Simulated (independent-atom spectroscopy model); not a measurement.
## X-ray reflectivity of InSb / Nb / Si

Model calculation of the specular X-ray reflectivity by Parratt recursion with Névot-Croce roughness and Henke factors; no beam divergence or background; θ is the grazing angle of incidence, not 2θ. Photon energy 17479.3 eV; layers from the top.

```
layer  density (g/cm³)  thickness (nm)  roughness of its top (nm)
 InSb             5.61            14.8                       0.98
   Nb             7.77            7.03                       0.47
   Si             2.33       substrate                       0.21
```

```csv
θ (°),log₁₀ R
0.07,-0.01
0.09,-0.02
0.11,-0.03
0.13,-0.05
0.15,-0.16
0.17,-1.28
0.19,-0.77
0.21,-0.85
0.23,-1.54
0.25,-2.22
0.27,-1.74
0.29,-1.91
0.31,-2.76
0.33,-3.27
0.35,-2.57
0.37,-2.72
0.39,-3.51
0.41,-3.15
0.43,-2.73
0.45,-2.74
0.47,-3.05
0.49,-3.48
0.51,-3.38
0.53,-3.29
0.55,-3.50
0.57,-4.07
0.59,-4.40
0.61,-4.01
0.63,-3.98
0.65,-4.17
0.67,-4.16
0.69,-3.95
0.71,-3.88
0.73,-3.95
0.75,-4.09
0.77,-4.17
0.79,-4.21
0.81,-4.31
0.83,-4.50
0.85,-4.70
0.87,-4.79
0.89,-4.79
0.91,-4.80
0.93,-4.80
0.95,-4.76
0.97,-4.71
0.99,-4.69
1.01,-4.72
1.03,-4.77
1.05,-4.82
```

The reflectivity stays below one half from 0.17° on. Away from its ends the grid shows 8 minima deeper than 0.02 in log₁₀ R, and log₁₀ R is -4.8 at 1.05°.
